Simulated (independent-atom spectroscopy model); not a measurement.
Simulated ion backscattering from a thin film (Rutherford cross sections with L'Ecuyer screening, mean atomic weights, no energy loss or resonances); ideal resolution, and atoms about as light as the ion give no peak. Conditions: 2.3 MeV ⁴He ions, scattering angle 120°.

Q: Every element of the compound shows at least one peak. Which elements are present, and in what ratio?

```
energy (keV)  relative intensity
        1396                 8.4
        1903               100.0
```

In this model the signal per atom, relative to the largest, is 0.167 for the peak at 1396, 1.00 for the peak at 1903.

A: MgCu₂. Assignments: 1396 Mg, 1903 Cu. Intensity over signal per atom gives Mg 8.4/0.167 ≈ 50, Cu 100.0/1.00 ≈ 100, in the ratio 1 : 2.
